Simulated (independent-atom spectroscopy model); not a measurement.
X-ray reflectivity of NiO / Pd / InP / Ti / Si

Calculated: specular X-ray reflectivity by Parratt recursion with Névot-Croce roughness and Henke factors; no beam divergence or background; θ is the grazing angle of incidence, not 2θ. Photon energy 6930.3 eV; layers from the top.

| layer | density (g/cm³) | thickness (nm) | roughness of its top (nm) |
| --- | --- | --- | --- |
| NiO | 6.48 | 1.6 | 0.53 |
| Pd | 10.44 | 3.42 | 0.29 |
| InP | 4.31 | 31.5 | 0.43 |
| Ti | 4.51 | 29.2 | 0.44 |
| Si | 2.33 | substrate | 0.97 |

```tsv
θ (°)	log₁₀ R
0.07	-0.01
0.09	-0.01
0.11	-0.01
0.13	-0.02
0.15	-0.02
0.17	-0.03
0.19	-0.03
0.21	-0.03
0.23	-0.04
0.25	-0.05
0.27	-0.05
0.29	-0.07
0.31	-0.09
0.33	-0.13
0.35	-0.19
0.37	-0.26
0.39	-0.31
0.41	-0.38
0.43	-0.40
0.45	-0.47
0.47	-0.54
0.49	-0.56
0.51	-0.64
0.53	-0.68
0.55	-0.70
0.57	-0.80
0.59	-0.88
0.61	-0.89
0.63	-0.96
0.65	-1.05
0.67	-1.07
0.69	-1.12
0.71	-1.24
0.73	-1.32
0.75	-1.33
0.77	-1.41
0.79	-1.52
0.81	-1.55
0.83	-1.60
0.85	-1.74
0.87	-1.86
0.89	-1.87
0.91	-1.93
0.93	-2.07
0.95	-2.17
0.97	-2.21
0.99	-2.34
1.01	-2.54
1.03	-2.62
1.05	-2.63
```

The reflectivity stays below one half from 0.39° on. Away from its ends the grid shows no minima deeper than 0.02 in log₁₀ R, and log₁₀ R is -2.6 at 1.05°. Above the critical angle this step would barely resolve the fastest fringes.
